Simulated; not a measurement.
PbF4:
```xyz
5
Lattice="-2.1426 2.1426 3.9239 2.1426 -2.1426 3.9239 2.1426 2.1426 -3.9239" Properties=species:S:1:pos:R:3 pbc="T T T"
Pb     0.0000     0.0000     0.0000
F      0.0000     0.0000     5.8770
F      0.0000     0.0000     1.9708
F      0.0000     2.1426     0.0000
F      2.1426     0.0000     0.0000
```

Relaxed with r²SCAN+D4. Special points in fractions of this cell's reciprocal vectors: Γ (0.000, 0.000, 0.000); X (0.000, 0.000, 0.500); P (0.250, 0.250, 0.250); N (0.000, 0.500, 0.000); M (0.500, 0.500, -0.500); S (0.325, 0.675, -0.325); S0 (-0.325, 0.325, 0.325); R (-0.149, 0.149, 0.500); G (0.500, 0.500, -0.149).

Problem. List the band energies nearest the valence-band maximum at these points for plane-wave PAW r²SCAN+D4 with spin–orbit coupling.

Solution. In eV from the valence-band maximum; about four levels below and three above (degenerate sets whole), none deeper than 8.9 eV; points with the same levels are listed once.

```csv
k,below,above
Γ,-0.22 -0.22 -0.18 -0.18,2.74 2.74 11.96 11.96
X,-0.09 -0.09 0.00 0.00,6.27 6.27 8.66 8.66
P,-0.12 -0.12 -0.10 -0.10,6.28 6.28 8.69 8.69
N,-0.32 -0.32 -0.27 -0.27,4.87 4.87 9.59 9.59
M,-0.13 -0.13 -0.07 -0.07,3.59 3.59 10.80 10.80
S,-0.33 -0.33 -0.08 -0.08,4.53 4.53 10.21 10.21
R,-0.22 -0.22 -0.02 -0.02,5.41 5.41 9.50 9.50
```

Space group I4/mmm. The first step of the workflow began from a Materials Project structure, measured or hypothetical; the Crystallography Open Database files this formula in space group No. 139, but the cells were not matched. Whether it is the stable phase at ambient conditions was not checked. The r²SCAN+D4 relaxation kept the symmetry of its start; whether a distortion lowers the energy is not shown.

Potentials: the later of the program's two PAW sets.
